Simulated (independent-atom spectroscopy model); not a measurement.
# X-ray reflectivity of TiSi₂ / Ir / SiC

Calculated: specular X-ray reflectivity by Parratt recursion with Névot-Croce roughness and Henke factors; no beam divergence or background; θ is the grazing angle of incidence, not 2θ. Photon energy 6930.3 eV; layers from the top.

```
layer  density (g/cm³)  thickness (nm)  roughness of its top (nm)
TiSi₂             3.52            2.89                       0.44
   Ir            19.77            25.6                       0.58
  SiC             3.21       substrate                       0.79
```

| θ (°) | log₁₀ R |
| --- | --- |
| 0.09 | -0.01 |
| 0.13 | -0.02 |
| 0.17 | -0.03 |
| 0.21 | -0.03 |
| 0.25 | -0.04 |
| 0.29 | -0.05 |
| 0.33 | -0.06 |
| 0.37 | -0.07 |
| 0.41 | -0.08 |
| 0.45 | -0.10 |
| 0.49 | -0.12 |
| 0.53 | -0.15 |
| 0.57 | -0.20 |
| 0.61 | -0.28 |
| 0.65 | -0.47 |
| 0.69 | -0.77 |
| 0.73 | -1.04 |
| 0.77 | -1.43 |
| 0.81 | -1.38 |
| 0.85 | -1.68 |
| 0.89 | -2.20 |
| 0.93 | -1.91 |
| 0.97 | -1.93 |
| 1.01 | -2.44 |
| 1.05 | -2.75 |
| 1.09 | -2.30 |
| 1.13 | -2.30 |
| 1.17 | -2.72 |
| 1.21 | -3.15 |
| 1.25 | -2.66 |
| 1.29 | -2.53 |
| 1.33 | -2.78 |
| 1.37 | -3.29 |
| 1.41 | -3.02 |
| 1.45 | -2.78 |
| 1.49 | -2.88 |
| 1.53 | -3.27 |
| 1.57 | -3.38 |
| 1.61 | -3.09 |
| 1.65 | -3.06 |

The reflectivity stays below one half from 0.65° on. Away from its ends the grid shows 6 minima deeper than 0.02 in log₁₀ R, and log₁₀ R is -3.1 at 1.65°.
